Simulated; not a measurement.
AlN:
```
CELL_PARAMETERS angstrom
      5.32876     0.00000     0.00000
      0.00000     5.32876     0.00000
      0.00000     0.00000     5.32876
ATOMIC_POSITIONS crystal
  Al 0.25000 0.00000 0.50000
  Al 0.50000 0.25000 0.00000
  Al 0.50000 0.75000 0.00000
  Al 0.75000 0.00000 0.50000
  Al 0.00000 0.50000 0.75000
  Al 0.00000 0.50000 0.25000
  N  0.25000 0.50000 0.00000
  N  0.00000 0.25000 0.50000
  N  0.00000 0.75000 0.50000
  N  0.75000 0.50000 0.00000
  N  0.50000 0.00000 0.75000
  N  0.50000 0.00000 0.25000
```

Relaxed with r²SCAN.

### Question
Give charges and volumes of the independent atoms from Bader basins, DFT-r²SCAN with PAW potentials.

### Answer


```json
[
 {"atom": "Al1", "Bader charge (e)": "+2.49", "Bader volume (Å³)": "4.0"},
 {"atom": "N7", "Bader charge (e)": "-2.49", "Bader volume (Å³)": "21.0"}
]
```

Space group Pm-3n. The start of the workflow was typed in or built on a structure type; neither database checked (COD, Materials Project) lists it. It is not the phase usual at ambient conditions (wurtzite, space group No. 186). The cell was relaxed with r²SCAN under the symmetry of its start; whether a distortion lowers the energy is not shown.

Potentials: the later of the program's two PAW sets.
